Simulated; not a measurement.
A plane-wave DFT run (scalar-relativistic PAW potentials unless the input names others): input and command.

```yaml
crystal:
  lattice:
    - [4.7869113598, 0.0, 0.0]
    - [1.6782175027, 6.3197702198, 0.0]
    - [0.0, 0.0, 25.1695786509]
  atoms:
    - { symbol: Al, position: [0.5359221115, 0.8011094764, 0.2979787665] }
    - { symbol: Al, position: [0.1017169564, 0.6150215528, 0.315573997] }
    - { symbol: Ru, position: [0.6376390679, 0.4161310291, 0.3343797558] }
    - { symbol: Al, position: [0.1735611794, 0.2172405055, 0.3531855146] }
    - { symbol: Al, position: [0.7393560243, 0.0311525819, 0.3707807451] }
    - { symbol: Ru, position: [0.2752781358, 0.8322620582, 0.3895865039] }
    - { symbol: Al, position: [0.8112002473, 0.6333715346, 0.4083922627] }
    - { symbol: Al, position: [0.3769950922, 0.447283611, 0.4259874931] }
    - { symbol: Ru, position: [0.9129172037, 0.2483930873, 0.4447932519] }
    - { symbol: Al, position: [0.4488393152, 0.0495025637, 0.4635990107] }
    - { symbol: Al, position: [0.0146341602, 0.8634146401, 0.4811942412] }
    - { symbol: Ru, position: [0.5505562716, 0.6645241164, 0.5] }
    - { symbol: Al, position: [0.0864783831, 0.4656335928, 0.5188057588] }
    - { symbol: Al, position: [0.6522732281, 0.2795456692, 0.5364009893] }
    - { symbol: Ru, position: [0.1881953396, 0.0806551455, 0.5552067481] }
    - { symbol: Al, position: [0.7241174511, 0.8817646219, 0.5740125069] }
    - { symbol: Al, position: [0.289912296, 0.6956766983, 0.5916077373] }
    - { symbol: Ru, position: [0.8258344075, 0.4967861746, 0.6104134961] }
    - { symbol: Al, position: [0.361756519, 0.297895651, 0.6292192549] }
    - { symbol: Al, position: [0.9275513639, 0.1118077274, 0.6468144854] }
    - { symbol: Ru, position: [0.4634734754, 0.9129172037, 0.6656202442] }
    - { symbol: Al, position: [0.9993955869, 0.7140266801, 0.684426003] }
    - { symbol: Al, position: [0.5651904318, 0.5279387565, 0.7020212335] }
basis:
  ecutwfc: 420
kpoints:
  mp_grid: { grid: [8, 6, 1] }
hamiltonian:
  xc: pbe
scf:
  occupations: { method: fixed }
  max_iter: 75
output:
  forces: true
  eigenvalues: true
  stress: true
efield:
  axis: 3
  dipole_correction: true
  ramp_width: 0.04
```

```bash
dft run input.yaml --threads 2 --pin off --max-ram 5120MiB --backend cpu --events-out ev --progress --plain --runs-dir out
```

Abridged log:
```
Basis set: ecut = 420 eV, 14781 PW (Γ), exchange–correlation on 64×90×360 points (8 copies of the dense FFT grid, shifted against one another)
Bands: 103, of which v1, the nominal top of the filled ones, is band 80 counted from 1 (79 counted from 0)
Symmetry: 1 space group operations
k-points: 26 of 48 (time reversal used)
SCF iter   1: F=—  HF=-49758.064604 eV  |F-HF|=—  |Δ(HF+E_count)|=         —  Δρ=4.03e-3  dr2=1.08e-1  ethr=1.77e-3  p=0.000 e·Å  D=4.52e-12 V/Å  ΔV_dip= 0.00 eV  dr2_dipole=5.40e-5  V_vac-E_F(+/−)=4.24/4.24 eV  ⟨swp⟩=6.0  Hψ=10743  notcnv=0  defer=515
efield: sawtooth ramp at fractional position 0.9800 (placed from the atoms, in the widest stretch of the axis that holds none; the zero of the levels goes with the place), width 0.0400; the density the first Hamiltonian is built on has a dipole p = 0.000 e·Å; the dipole correction subtracts the counter field D = 4.52e-12 V/Å, which shifts the + side's vacuum level by  0.00 eV against the − side's; the planar-averaged density in the ramp window peaks in size at 1.7e-5 e/Å³
SCF iter   2: F=—  HF=-49758.052606 eV  |F-HF|=—  |Δ(HF+E_count)|=   1.20e-2  Δρ=2.25e-3  dr2=5.34e-2  ethr=6.73e-5  p=0.002 e·Å  D=4.12e-4 V/Å  ΔV_dip=-0.01 eV  dr2_dipole=3.44e-3  V_vac-E_F(+/−)=4.19/4.20 eV  ⟨swp⟩=2.9  Hψ=4710  notcnv=0  defer=546  κ⁻¹=1.0e0(r=1)
density mixer auto → broyden: gapped, with many states about μ (density of states about μ 0.95 of a free-electron gas's, 124 screened modes)
SCF iter   3: F=—  HF=-49758.053847 eV  |F-HF|=—  |Δ(HF+E_count)|=   1.24e-3  Δρ=1.81e-3  dr2=1.30e-1  ethr=3.34e-5  p=-0.009 e·Å  D=-2.09e-3 V/Å  ΔV_dip=0.05 eV  dr2_dipole=6.13e-2  V_vac-E_F(+/−)=4.21/4.15 eV  ⟨swp⟩=2.1  Hψ=3112  notcnv=0  defer=546  κ⁻¹=1.3e-1(r=2)
SCF iter   4: F=—  HF=-49758.052705 eV  |F-HF|=—  |Δ(HF+E_count)|=   1.14e-3  Δρ=1.44e-3  dr2=9.69e-2  ethr=3.34e-5  p=0.007 e·Å  D=1.75e-3 V/Å  ΔV_dip=-0.04 eV  dr2_dipole=4.66e-2  V_vac-E_F(+/−)=4.15/4.19 eV  ⟨swp⟩=2.0  Hψ=2419  notcnv=0  defer=546  κ⁻¹=3.8e-2(r=3)
SCF iter   5: F=—  HF=-49758.049478 eV  |F-HF|=—  |Δ(HF+E_count)|=   3.23e-3  Δρ=5.36e-4  dr2=4.40e-3  ethr=3.34e-5  p=-0.001 e·Å  D=-2.49e-4 V/Å  ΔV_dip=0.01 eV  dr2_dipole=6.70e-4  V_vac-E_F(+/−)=4.16/4.16 eV  ⟨swp⟩=1.9  Hψ=2331  notcnv=0  defer=541  κ⁻¹=4.1e-3(r=4)
SCF iter   6: F=—  HF=-49758.049858 eV  |F-HF|=—  |Δ(HF+E_count)|=   3.79e-4  Δρ=3.86e-4  dr2=2.19e-3  ethr=2.75e-6  p=0.000 e·Å  D=1.18e-5 V/Å  ΔV_dip= 0.00 eV  dr2_dipole=1.95e-5  V_vac-E_F(+/−)=4.15/4.15 eV  ⟨swp⟩=2.1  Hψ=3367  notcnv=0  defer=546  κ⁻¹=1.5e-3(r=5)
SCF iter   7: F=—  HF=-49758.049891 eV  |F-HF|=—  |Δ(HF+E_count)|=   3.36e-5  Δρ=1.86e-4  dr2=5.37e-4  ethr=1.37e-6  p=0.000 e·Å  D=5.11e-5 V/Å  ΔV_dip= 0.00 eV  dr2_dipole=4.00e-5  V_vac-E_F(+/−)=4.15/4.15 eV  ⟨swp⟩=2.0  Hψ=2779  notcnv=0  defer=443  κ⁻¹=2.2e-4(r=6)
SCF iter   8: F=—  HF=-49758.050004 eV  |F-HF|=—  |Δ(HF+E_count)|=   1.13e-4  Δρ=9.26e-5  dr2=1.25e-4  ethr=3.36e-7  p= 0.000 e·Å  D=-3.93e-5 V/Å  ΔV_dip=0.00 eV  dr2_dipole=4.80e-7  V_vac-E_F(+/−)=4.15/4.14 eV  ⟨swp⟩=2.1  Hψ=3425  notcnv=0  defer=416  κ⁻¹=1.5e-4(r=7)
SCF iter   9: F=—  HF=-49758.050031 eV  |F-HF|=—  |Δ(HF+E_count)|=   2.73e-5  Δρ=6.66e-5  dr2=6.36e-5  ethr=7.79e-8  p= 0.000 e·Å  D=-1.88e-5 V/Å  ΔV_dip=0.00 eV  dr2_dipole=7.43e-6  V_vac-E_F(+/−)=4.14/4.14 eV  ⟨swp⟩=2.0  Hψ=3158  notcnv=0  defer=415  κ⁻¹=2.1e-5(r=8)
SCF iter  10: F=—  HF=-49758.050091 eV  |F-HF|=—  |Δ(HF+E_count)|=   5.96e-5  Δρ=4.06e-5  dr2=2.51e-5  ethr=3.98e-8  p=0.000 e·Å  D=1.57e-5 V/Å  ΔV_dip= 0.00 eV  dr2_dipole=1.68e-7  V_vac-E_F(+/−)=4.14/4.14 eV  ⟨swp⟩=2.0  Hψ=3087  notcnv=0  defer=415  κ⁻¹=2.0e-5(r=8)
SCF iter  11: F=—  HF=-49758.050095 eV  |F-HF|=—  |Δ(HF+E_count)|=   4.34e-6  Δρ=2.77e-5  dr2=2.12e-5  ethr=1.57e-8  p=0.000 e·Å  D=6.36e-6 V/Å  ΔV_dip= 0.00 eV  dr2_dipole=7.07e-6  V_vac-E_F(+/−)=4.14/4.14 eV  ⟨swp⟩=2.0  Hψ=3015  notcnv=0  defer=415  κ⁻¹=1.1e-5(r=8)
SCF iter  12: F=—  HF=-49758.050097 eV  |F-HF|=—  |Δ(HF+E_count)|=   2.15e-6  Δρ=8.86e-6  dr2=1.64e-6  ethr=1.32e-8  p= 0.000 e·Å  D=-4.23e-6 V/Å  ΔV_dip=0.00 eV  dr2_dipole=4.32e-7  V_vac-E_F(+/−)=4.14/4.14 eV  ⟨swp⟩=2.0  Hψ=2475  notcnv=0  defer=415  κ⁻¹=5.1e-6(r=8)
SCF iter  13: F=—  HF=-49758.050098 eV  |F-HF|=—  |Δ(HF+E_count)|=   4.49e-7  Δρ=8.19e-6  dr2=1.22e-6  ethr=1.03e-9  p=0.000 e·Å  D=2.74e-6 V/Å  ΔV_dip= 0.00 eV  dr2_dipole=1.20e-7  V_vac-E_F(+/−)=4.14/4.14 eV  ⟨swp⟩=2.1  Hψ=3493  notcnv=0  defer=415  κ⁻¹=9.7e-5(r=8)
SCF iter  14: F=—  HF=-49758.050098 eV  |F-HF|=—  |Δ(HF+E_count)|=   1.19e-8  Δρ=4.40e-6  dr2=3.80e-7  ethr=7.64e-10  p=0.000 e·Å  D=1.57e-6 V/Å  ΔV_dip= 0.00 eV  dr2_dipole=2.18e-8  V_vac-E_F(+/−)=4.14/4.14 eV  ⟨swp⟩=2.0  Hψ=2927  notcnv=0  defer=415  κ⁻¹=1.5e-4(r=8)
SCF iter  15: F=—  HF=-49758.050098 eV  |F-HF|=—  |Δ(HF+E_count)|=   1.21e-8  Δρ=3.21e-6  dr2=1.81e-7  ethr=2.37e-10  p= 0.000 e·Å  D=-2.02e-6 V/Å  ΔV_dip=0.00 eV  dr2_dipole=5.02e-8  V_vac-E_F(+/−)=4.14/4.14 eV  ⟨swp⟩=2.0  Hψ=3043  notcnv=0  defer=415  κ⁻¹=1.0e-4(r=8)
SCF iter  16: F=-49758.050098 eV  HF=-49758.050098 eV  |F-HF|=1.74e-8  |Δ(HF+E_count)|=   2.20e-8  Δρ=1.36e-6  dr2=3.14e-8  ethr=6.25e-11  p= 0.000 e·Å  D=-3.25e-8 V/Å  ΔV_dip=0.00 eV  dr2_dipole=1.48e-9  V_vac-E_F(+/−)=4.14/4.14 eV  ⟨swp⟩=22.0  Hψ=16997  notcnv=0
SCF 1 converged in 16 iterations: F = -49758.050098 eV  dr2 = 3.14e-8
SCF converged after 16 iterations
Stability not checked: this state was not tested for a lower state beside it, because the mixer in use, unlike msr1, does not test its closes by its own steps (another_mixer; see scf.mixing.algorithm and scf.lower_state_search)
Free energy (F): -49758.050098 eV
Harris-Foulkes:  -49758.050098 eV  (|F-HF|=1.74e-8)
Internal energy: -49758.050098 eV  (E = F + TS)
E sigma→0 (E₀):  -49758.050098 eV
Fermi energy:    3.346571 eV
Dipole field:    D = -0.000027 V/Å  (p = -0.000112 e·Å, saw-weighted, corrected)
Work function:   Φ+ = 4.1397 eV   Φ− = 4.1391 eV
Levels:          The Fermi level and band energies are counted from a zero that moves with the ramp; work functions are not
--- Forces (eV/Å), atoms counted from 1 ---
  atom   1  Al     0.14642950    -0.36814763     0.52109312
  atom   2  Al    -0.26278815    -0.40482096     0.02089755
  atom   3  Ru    -0.34323500     0.64980751     0.74762756
  atom   4  Al     0.18850451     0.03861415    -0.61316423
  atom   5  Al     0.20199963     0.22761374    -0.40395063
  atom   6  Ru    -0.16598561     0.07956486     0.15389958
  atom   7  Al    -0.21273182    -0.03976360    -0.23354566
  atom   8  Al     0.25140720     0.07187106    -0.30879741
  atom   9  Ru     0.07100778    -0.04646004     0.07995779
  atom  10  Al    -0.08213835    -0.08611598     0.01183932
  atom  11  Al     0.09700222    -0.01567924    -0.04113755
  atom  12  Ru     0.00000139    -0.00000017     0.00000306
  atom  13  Al    -0.09700767     0.01567887     0.04113694
  atom  14  Al     0.08213751     0.08611974    -0.01183944
  atom  15  Ru    -0.07100658     0.04646202    -0.07995263
  atom  16  Al    -0.25141213    -0.07187433     0.30880458
  atom  17  Al     0.21273990     0.03976725     0.23355180
  atom  18  Ru     0.16598568    -0.07956259    -0.15390502
  atom  19  Al    -0.20199838    -0.22762408     0.40395513
  atom  20  Al    -0.18849699    -0.03861802     0.61317007
  atom  21  Ru     0.34323082    -0.64980577    -0.74763441
  atom  22  Al     0.26278589     0.40482346    -0.02089489
  atom  23  Al    -0.14642554     0.36815529    -0.52108211
--- Stress (GPa, compression-positive) ---
       -1.676438      -0.410326       0.406799
       -0.410326      -1.844602       0.019778
        0.406799       0.019778      -0.715279
  P = ⅓ Tr σ = -1.4121 GPa (-14.121 kbar)
```

One setting here is unusual or wrong in general: fixed occupations on a metal: they fill the same number of bands at every k-point, while the true filling differs from point to point (scf.occupations: {"method": "gaussian", "width": 0.1} → {"method": "fixed"}). For this cell it did little harm to the result: the run converged in 16 SCF iterations (reference: 9) with an energy at zero smearing 0.33 meV/atom above the reference's, pressure -1.41 GPa (averaged over a cell that holds vacuum), largest force 1.048 eV/Å, no gap on the mesh. A reference run from the same start on usual settings converged with pressure -1.41 GPa (averaged over a cell that holds vacuum), largest force 1.052 eV/Å, no gap on the mesh.

It took 4 min on 2 threads of Intel(R) Xeon(R) Processor @ 2.70GHz, with other jobs on the host, peak memory 2.1 GiB.